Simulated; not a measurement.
# CsCl-type RaTe

Level of theory: DFT, r²SCAN, scalar-relativistic, no spin polarisation; plane waves to 600 eV with PAW datasets, Γ-centred 6×6×6 mesh, 0.05 eV Gaussian smearing; PAW files: the program's generated set soft_2.

```yaml
crystal:
  lattice:
    - [4.34546, 0.00000, 0.00000]
    - [0.00000, 4.34546, 0.00000]
    - [0.00000, 0.00000, 4.34546]
  atoms:
    - { symbol: Ra, position: [0.00000, 0.00000, 0.00000] }
    - { symbol: Te, position: [0.50000, 0.50000, 0.50000] }
```

This is a trial structure: the heavier alkaline earths' oxides and chalcogenides take the rock-salt structure.

The run above is the reference. The same cell was run again with other input settings; several of them aren't fit for production, so the rows show the settings' effect and aren't properties of the material.

```tsv
keys changed	outcome	ΔE (meV/atom)	P (GPa)	gap on the mesh (eV)	cell moment (μB)	largest force component (eV/Å)	SCF iterations	rough core-seconds	new warnings
none (reference)	converged	0.0	0.0	1.61	–	0.000	–	–	–
hamiltonian.pseudopotentials: {"kind": "nc", "accuracy": "standard"}; basis.ecutrho_ratio: 5 → 8	converged	–	-0.5	1.67	–	0.000	7	8	cutoff below recommended; pbe made norm conserving files
kpoints.mp_grid.shift: [0.5, 0.5, 0.5]; hamiltonian.dispersion: "d4"; basis.ecutrho_ratio: 5 → 12	converged	–	-0.5	2.41	–	0.000	7	10	–
scf.lower_state_search: "full"; basis.ecutwfc: 600 → "300 eV"	converged	535.5	0.0	1.60	–	0.000	9	80	cutoff below recommended
kpoints.mp_grid.grid: [6, 6, 6] → [3, 3, 3]; scf.n_extra_bands: 1	converged	46.5	0.3	1.80	–	0.000	7	3	–
basis.ecutwfc: 600 → "400 eV"	converged	8.2	0.0	1.61	–	0.000	7	4	cutoff below recommended
scf.mixing.algorithm: "broyden"; scf.mixing.beta: 0.5; scf.mixing.ndim: 8; hamiltonian.xc: "r2scan" → "pbe"	converged	–	0.0	1.16	–	0.000	9	4	–
scf.convergence.dr2_threshold: 1e-09	converged	0.0	0.0	1.61	–	0.000	8	10	stress scf threshold loose
scf.initial_density.chi_scale: 0.1	converged	0.0	0.0	1.61	–	0.000	7	7	–
```

ΔE is the energy with the smearing extrapolated to zero. It is left out where the change alters the Hamiltonian or the spin treatment. The varied runs start from atomic densities (corrected by the program's trained start where that serves), with the default search for lower states unless a row changes it.

(1) What happens with these changes: basis.ecutwfc: 600 → "25.7 Ry"?

Answer:

(1) outcome converged, ΔE (meV/atom) 64.9, P (GPa) 0.0, gap on the mesh (eV) 1.61, largest force component (eV/Å) 0.000, SCF iterations 7, rough core-seconds 4, new warnings cutoff below recommended.

Changing scf.initial_density.chi_scale only steers the path to self-consistency, so the energy stays within 0.5 meV/atom.

Other pseudopotential files need their own cutoff; where it is too low, pressure and moments show the cutoff and not the files.

The pair part of a dispersion correction pulls inward (a three-body part mostly pushes out), and in metals and ionic crystals with large ions it often overbinds.

Of the reference: Kohn–Sham gaps of semilocal functionals lie under measured ones, often by a third or more. Spin–orbit coupling, which matters for such heavy elements, is left out.

Hardware for the timed runs behind this: 2 threads of Arm Neoverse V2. The hosts were shared with other jobs. The program was a development build.
